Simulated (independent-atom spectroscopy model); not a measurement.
# X-ray reflectivity of SiC / GaAs

Model calculation of the specular X-ray reflectivity by Parratt recursion with Névot-Croce roughness and Henke factors; no beam divergence or background; θ is the grazing angle of incidence, not 2θ. Photon energy 6930.3 eV; layers from the top.

```
layer  density (g/cm³)  thickness (nm)  roughness of its top (nm)
  SiC             3.08            36.6                        0.9
 GaAs             5.32       substrate                       0.71
```

| θ (°) | log₁₀ R |
| --- | --- |
| 0.08 | -0.01 |
| 0.11 | -0.01 |
| 0.14 | -0.01 |
| 0.17 | -0.01 |
| 0.2 | -0.02 |
| 0.23 | -0.02 |
| 0.26 | -0.03 |
| 0.29 | -0.07 |
| 0.32 | -1.13 |
| 0.35 | -0.29 |
| 0.38 | -1.22 |
| 0.41 | -0.99 |
| 0.44 | -1.66 |
| 0.47 | -2.42 |
| 0.5 | -1.68 |
| 0.53 | -1.81 |
| 0.56 | -2.60 |
| 0.59 | -2.71 |
| 0.62 | -2.21 |
| 0.65 | -2.31 |
| 0.68 | -2.98 |
| 0.71 | -3.31 |
| 0.74 | -2.70 |
| 0.77 | -2.69 |
| 0.8 | -3.16 |
| 0.83 | -4.01 |
| 0.86 | -3.22 |
| 0.89 | -3.05 |
| 0.92 | -3.31 |
| 0.95 | -4.21 |
| 0.98 | -3.87 |
| 1.01 | -3.44 |
| 1.04 | -3.51 |
| 1.07 | -4.08 |
| 1.1 | -4.76 |
| 1.13 | -3.93 |
| 1.16 | -3.78 |
| 1.19 | -4.07 |
| 1.22 | -5.09 |
| 1.25 | -4.60 |
| 1.28 | -4.15 |
| 1.31 | -4.21 |
| 1.34 | -4.76 |
| 1.37 | -5.74 |
| 1.4 | -4.67 |
| 1.43 | -4.48 |
| 1.46 | -4.72 |
| 1.49 | -5.72 |
| 1.52 | -5.45 |
| 1.55 | -4.87 |

The reflectivity stays below one half from 0.38° on. Away from its ends the grid shows 11 minima deeper than 0.02 in log₁₀ R, and log₁₀ R is -4.9 at 1.55°.
